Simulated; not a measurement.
Problem. Monolayer Sc2NS2 (M2XT2 MXene (fcc sites)-type, P-3m1 in the vacuum cell, 5 atoms) is relaxed with the unnamed program at the PBE level (PAW). What in-plane lattice and thickness result?

Solution. a = 3.332 Å; 5.88 Å between the outermost nuclei.

Electronic character: metallic. Work function: 6.86 eV. Highest zone-centre frequency: 464 cm^-1. Dynamical stability at Γ: no clearly imaginary mode.

The layer was typed in or built on a layer type; whether it exists free-standing was not checked. Symmetry was held in the PBE relaxation. The workflow began spin-polarised and lost its moments. As this level gives no gap, phonon frequencies hold no LO–TO term and depend on the k-mesh and smearing (Fermi–Dirac, 0.1 eV here).

Potentials: the later of the program's two PAW sets.
